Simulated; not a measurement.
**The Cs–Au system**

All numbers below come from DFT PBE, scalar-relativistic, plane waves, PAW. All cells share a 420 eV cutoff and Γ-centred k meshes spaced at most about 0.3 Å⁻¹ (about 0.25 or finer for metals, 2π included). No spin polarisation.

The zero of energy is the elements' standard structures at the same level; no fitted shifts are applied.

Temperature and zero-point effects are left out. For metals, differences of a few meV/atom aren't resolved. These runs have no spin–orbit coupling, which can matter for Au. Kohn–Sham gaps at this level usually fall short of measured ones.

Database cells and invented structures were relaxed alike (other known phases may be missing); the table has the lowest at each composition. The Crystallography Open Database lists cells of CsAu in space groups or compositions that no row was matched to. With those missing, distances from the hull are lower bounds, and a phase on this hull needn't be on the true one. The lowest database cells of Cs (-0.003) and Au (-0.003) lie slightly below the reference, and the hull starts from those values.

| phase | lowest structure | reached from | V (Å³/atom) | ΔE_f (eV/atom) | above hull (eV/atom, at least) | gap on mesh (eV) |
| --- | --- | --- | --- | --- | --- | --- |
| Cs4Au | Im-3m (No. 229) | Hg4Pt type (Im-3m) | 78.1 | -0.077 | 0.061 | 0.00 |
| Cs3Au | I4/mmm (No. 139) | TiAl3 (D0_22) type (I4/mmm) | 62.5 | 0.011 | 0.183 | 0.00 |
| Cs2Au | P-3m1 (No. 164) | close-packed layers stacked ABC | 70.4 | -0.229 | 0.000 | 0.00 |
| CsAu | Cmcm (No. 63) | CaSi type (Cmcm) | 42.1 | -0.333 | 0.000 | 0.41 |
| CsAu3 | P6_3/mmc (No. 194) | Ni3Sn (D0_19) type (P6_3/mmc) | 32.4 | -0.035 | 0.133 | 0.00 |

On the hull of the phases computed: Cs2Au, CsAu. The deepest is CsAu at -0.333 eV/atom. Within 10 meV/atom of the hull, too near to call: Cs2Au. Invented structures that reach it: Cs2Au, CsAu.

Cs4Au in this cell would release 61 meV/atom by parting into 40.0 % Cs + 60.0 % Cs2Au (shares of atoms). CsAu3 in this cell would release 133 meV/atom by parting into 50.0 % Au + 50.0 % CsAu (shares of atoms). Cs3Au in this cell would release 183 meV/atom by parting into 25.0 % Cs + 75.0 % Cs2Au (shares of atoms). Some structure types and database cells were kept out of the candidates from the start, so a known form may be missing.
